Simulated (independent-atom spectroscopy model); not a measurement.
Calculated core-loss signals from Born partial cross sections, each subshell integrated from its own tabulated edge; fine structure, white lines and giant resonances are missing. Listed are K, p, d and f edges from 35 to 3200 eV; where a pair is split by more than 0.35 of the window only the lower edge is given, and overlap of windows is ignored. Conditions: 300 keV beam, collection semi-angle 10 mrad, window 50 eV.

Question: Every element of the compound shows at least one peak. Which elements are present, and in what ratio?

```
edge (eV)  relative intensity
      100               100.0
      156                41.0
      299                 5.4
     1116                 3.9
     2080                0.13
```

In this model the signal per atom, relative to the largest, is 0.406 for the peak at 100, 1.00 for the peak at 156.

Answer: YGa₆. Assignments: 100 Ga M2,3, 156 Y M4,5, 299 Y M2,3, 1116 Ga L3, 2080 Y L3. Intensity over signal per atom gives Ga 100.0/0.406 ≈ 250, Y 41.0/1.00 ≈ 41, in the ratio 6 : 1.
